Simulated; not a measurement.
**Is this ZnSnO₂ stable against decomposition?**

Method: DFT PBE, scalar-relativistic, plane waves, PAW. Settings: cutoff 420 eV, Γ-centred meshes spaced at most about 0.3 Å⁻¹ (2π included), Gaussian smearing. No spin polarisation.

The zero of energy is the elements' standard structures at the same level (O₂ as a molecule); no fitted shifts are applied. The references include grey tin.

These are static total energies at zero pressure. No dispersion correction is applied, so the spacing and binding between layers, chains or molecules are poorly described (SnO P4/nmm).

The competitors are the elements and 12 reference phases of this chemical system (from databases or known types, among them Sn2O, Sn3O, Sn3O4, SnO, SnO2, Zn2Sn, Zn3Sn, Zn5O12), relaxed at the same level; other known phases may be missing.

The candidate was reached from: a relaxed cell, shaken at random and relaxed again.

```
CELL_PARAMETERS angstrom
3.43090 0.00000 0.00000
0.01355 3.60020 0.00000
0.02743 1.32594 5.07312
ATOMIC_POSITIONS crystal
Zn 0.99949 0.99547 0.99682
Sn 0.50158 0.47863 0.53531
O 0.49810 0.93141 0.19115
O 0.00082 0.59449 0.77671
```

Task: Where does it stand against these competitors?

Result: Not stable. Its formation energy is -1.137 eV/atom. The lowest competing mixture at this composition is this:

```csv
phase,space group,source,share of atoms,ΔE_f (eV/atom)
SnO,P4/nmm (No. 129),COD,0.5000,-1.261
ZnO,P6_3mc (No. 186),Materials Project,0.5000,-1.424
```

The mixture lies at -1.342 eV/atom, and the candidate lies 0.21 eV/atom above it. The candidate matches no cell in the subsets of the Crystallography Open Database and the Materials Project at hand. A phase this far over the hull is unlikely to be made. Checks: phonons real on a 2×2×1 q mesh, imaginary between its points (to 64i cm⁻¹, which can come from the interpolation).
